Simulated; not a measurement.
CdO:
Space group Fm-3m (No. 225); a = b = c = 4.708 Å, α = β = γ = 90.00°

```tsv
atom	site	symmetry	x	y	z
Cd	4a	m-3m	0.0000	0.0000	0.0000
O	4b	m-3m	0.5000	0.5000	0.5000
```
(The calculation used a cell of 2 atoms; values per cell refer to that cell.)

Relaxed with r²SCAN.

Question: Which orbitals make up the states near the band edges in DFT-r²SCAN with PAW potentials?

Answer: Top 1 eV of the valence band: O 2p 86 %, Cd 4d 12 %. Bottom 1 eV of the conduction band: Cd 5s 56 %, O 2p 21 %, O 2s 21 %. Projections are on Löwdin-orthogonalised atomic valence shells; empty p or d shells of many metals are not among them.

Question: Tabulate the density of states.

Answer: States/eV per cell of 2 atoms, in 0.25 eV bins, energy from the valence-band maximum.

```tsv
E (eV)	total	Cd 4d	O 2p	Cd 5s
-7.85	0.01	0.01	0.00	0.00
-7.60	1.10	0.86	0.16	0.07
-7.35	8.01	6.98	0.86	0.15
-7.10	9.32	8.45	0.79	0.04
-6.85	4.40	4.07	0.30	0.01
-6.60	4.69	4.56	0.12	0.00
-6.35	10.90	10.73	0.10	0.00
-6.10	1.55	1.44	0.03	0.00
-5.85	0.01	0.01	0.00	0.00
-5.60	0.00	0.00	0.00	0.00
-5.35	0.00	0.00	0.00	0.00
-5.10	0.00	0.00	0.00	0.00
-4.85	0.00	0.00	0.00	0.00
-4.60	0.00	0.00	0.00	0.00
-4.35	0.00	0.00	0.00	0.00
-4.10	0.09	0.00	0.08	0.00
-3.85	0.78	0.14	0.48	0.12
-3.60	3.00	0.48	1.87	0.54
-3.35	2.74	0.40	1.70	0.51
-3.10	0.81	0.09	0.49	0.16
-2.85	0.56	0.05	0.39	0.08
-2.60	0.95	0.07	0.76	0.06
-2.35	1.17	0.07	1.00	0.04
-2.10	1.23	0.08	1.08	0.02
-1.85	1.49	0.11	1.29	0.03
-1.60	1.80	0.14	1.57	0.04
-1.35	2.08	0.15	1.83	0.03
-1.10	1.72	0.16	1.49	0.02
-0.85	1.57	0.17	1.35	0.01
-0.60	1.55	0.18	1.33	0.01
-0.35	1.51	0.19	1.29	0.00
-0.10	0.95	0.12	0.81	0.00
0.15	0.00	0.00	0.00	0.00
0.40	0.00	0.00	0.00	0.00
0.65	0.01	0.00	0.00	0.01
0.90	0.02	0.00	0.00	0.01
1.15	0.02	0.00	0.01	0.01
1.40	0.03	0.00	0.01	0.02
1.65	0.04	0.00	0.01	0.02
1.90	0.05	0.00	0.02	0.03
2.15	0.06	0.00	0.02	0.03
2.40	0.08	0.00	0.03	0.04
2.65	0.09	0.00	0.03	0.04
2.90	0.10	0.00	0.04	0.05
3.15	0.12	0.00	0.04	0.06
3.40	0.14	0.00	0.05	0.07
3.65	0.17	0.00	0.06	0.09
3.90	0.19	0.00	0.06	0.10
4.15	0.23	0.00	0.07	0.12
4.40	0.27	0.00	0.08	0.14
4.65	0.37	0.00	0.10	0.21
4.90	0.61	0.00	0.13	0.39
```

Symmetry was held in the r²SCAN relaxation; phonons on a q-mesh show no instability. Scalar-relativistic: spin–orbit coupling is off unless named, which matters more the heavier the elements.

Potentials: the earlier of the program's two PAW sets.
